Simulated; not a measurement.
BAs:
```cif
data_AsB
_chemical_formula_sum 'B1 As1'
_space_group_name_H-M_alt 'P 1'
_space_group_IT_number 1
_cell_length_a 3.37133
_cell_length_b 3.37133
_cell_length_c 3.37133
_cell_angle_alpha 60.000
_cell_angle_beta 60.000
_cell_angle_gamma 60.000
loop_
_space_group_symop_operation_xyz
  'x, y, z'
loop_
_atom_site_label
_atom_site_type_symbol
_atom_site_fract_x
_atom_site_fract_y
_atom_site_fract_z
_atom_site_occupancy
B1 B 0.75000 0.75000 0.75000 1
As1 As 0.00000 0.00000 0.00000 1
```

Relaxed with PBEsol. Independent-particle spectrum: no excitons, no local fields, no scissors shift; 0.1 eV broadening; ε₁ of the summed bands alone.

Task: Tabulate the dielectric function from plane-wave PAW PBEsol.

Result: 

```csv
E (eV),ε₁ xx,ε₂ xx
0.0,10.22,0.00
0.4,10.27,0.00
0.8,10.43,0.00
1.2,10.71,0.00
1.6,11.14,0.00
2.0,11.77,0.00
2.4,12.72,0.00
2.8,14.24,0.00
3.2,17.89,0.49
3.6,19.44,5.10
4.0,20.05,8.89
4.4,20.08,13.44
4.8,17.13,17.07
5.2,19.32,20.76
5.6,-5.96,45.83
6.0,-9.59,18.88
6.4,-5.96,14.62
6.8,-8.15,12.71
7.2,-7.60,10.49
7.6,-7.69,7.64
8.0,-6.80,5.90
8.4,-5.97,4.66
8.8,-5.26,3.79
9.2,-4.60,3.12
9.6,-4.04,2.61
10.0,-3.58,2.21
10.4,-3.07,1.80
10.8,-2.42,1.88
11.2,-2.51,1.80
11.6,-2.29,1.49
12.0,-2.01,1.31
```

Task: From ε at 4.7 eV (xx: 17.48 + 16.70i), find n, k, the normal reflectivity and the absorption coefficient.

Result: n = 4.56, k = 1.830, R = 47 %, α = 2kE/ħc = 870000 cm⁻¹.

With all bands, ε∞ without local fields is 10.3. DFPT, with local fields, gives 9.87.

Space group F-43m (zinc blende). The PBEsol relaxation kept the symmetry of its start. Scalar-relativistic: spin–orbit coupling is off unless named, which matters more the heavier the elements.

Potentials: the earlier of the program's two PAW sets. The files were generated under PBE; for other functionals the program regenerates the frozen cores, and for LDA and PBEsol the local potential too.
